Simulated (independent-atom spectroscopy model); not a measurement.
Simulated: angle-resolved photoelectron peak ratio of a uniform film on a substrate, with effective attenuation lengths from TPP-2M inelastic mean free paths (nominal band gaps) corrected for elastic scattering by the single-scattering albedo, Dirac-Hartree-Slater cross sections, magic-angle geometry in the dipole approximation. Angles are from the surface normal. Film LiNbO₃ (4.48 g/cm³) on InP (4.81 g/cm³), photon energy 9251.7 eV, peaks Nb 2p3/2 (film) and In 2p3/2 (substrate).

Attenuation lengths: 9.32 nm for the film peak in the film, 7.68 nm for the substrate peak in the film and 8.48 nm in the substrate.

Q: The model is R = R∞·[1 − exp(−d/(L_f cos θ))]/exp(−d/(L_s cos θ)), with L_f and L_s the lengths of the film and substrate peaks in the film, and R∞ = 0.4498 the ratio of the two bulk signals. How thick is the film?

```csv
emission angle (°),film/substrate ratio
0,0.0174
10,0.0176
20,0.0185
30,0.0201
40,0.0228
45,0.0248
50,0.0274
55,0.0309
```

A: d = 0.35 nm. At normal emission 1 − exp(−d/L_f) = 0.0369 and exp(−d/L_s) = 0.955, which gives R ≈ 0.0174.
